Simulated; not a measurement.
# Data sheet: OsN$_{2}$ (DFT)

OsN$_{2}$:
```yaml
crystal:
  lattice:
    - [2.78754, 0.00000, 0.00000]
    - [-1.39377, 2.41408, 0.00000]
    - [0.00000, 0.00000, 4.91715]
  atoms:
    - { symbol: Os, position: [0.00000, 0.00000, 0.00000] }
    - { symbol: N, position: [0.00000, 0.00000, 0.38348] }
    - { symbol: N, position: [0.00000, 0.00000, 0.61652] }
```

Space group P6/mmm (No. 191); conventional cell a = 2.788 Å, b = 2.788 Å, c = 4.917 Å, α = 90.00°, β = 90.00°, γ = 120.00°.

Method: plane-wave PAW PBEsol. Structure relaxed to zero pressure with the same functional. Other levels are named where they apply.

**Cell and energy**

* **Volume per atom**: 11.03 Å³
* **Density**: 10.95 g/cm³
* **Formation energy from the elements (no fitted shifts)**: 0.21 eV/atom

**Electronic structure**

Electronic character: metallic (no gap)
Density of states at the Fermi level: 0.34 states/eV per atom (mean over ±0.08 eV)
Gap with spin–orbit coupling: none (metallic)

**Mechanics**

* **Bulk modulus (Birch–Murnaghan fit)**: 1900 kbar
* **Pressure derivative B′**: 5.5
* **Elastic constants (relaxed ions, GPa)**: C11 = 315, C12 = 106, C13 = 19.0, C33 = 1570, C44 = 45.8
* **Mechanical stability**: stable (all eigenvalues of C positive)
* **Hill bulk and shear moduli**: 233 and 126 GPa
* **Young's modulus**: 321 GPa
* **Poisson's ratio**: 0.27
* **Debye temperature from the elastic constants**: 506 K

**Phonons**

- Highest zone-centre frequency = 2070 cm⁻¹
- Zone-centre stability = no imaginary mode at Γ

The workflow started from a Materials Project entry (that database holds measured and hypothetical structures alike); the Crystallography Open Database copy checked does not list it. Whether it is the stable phase at ambient conditions was not checked. The PBEsol relaxation kept the symmetry of its start. The run is not spin-polarised. Its formation energy is positive at this level, so the cell may be metastable or incomplete. As this level gives no gap, shear constants depend on the k-mesh and smearing (Fermi–Dirac, 0.1 eV here). As this level gives no gap, phonon frequencies hold no LO–TO term and depend on the k-mesh and smearing (Fermi–Dirac, 0.1 eV here). The references are the lowest solids computed at this level, not always the standard phases (solids in place of the gases). Scalar-relativistic: spin–orbit coupling is off unless named, which matters more the heavier the elements.

Potentials: the later of the program's two PAW sets.
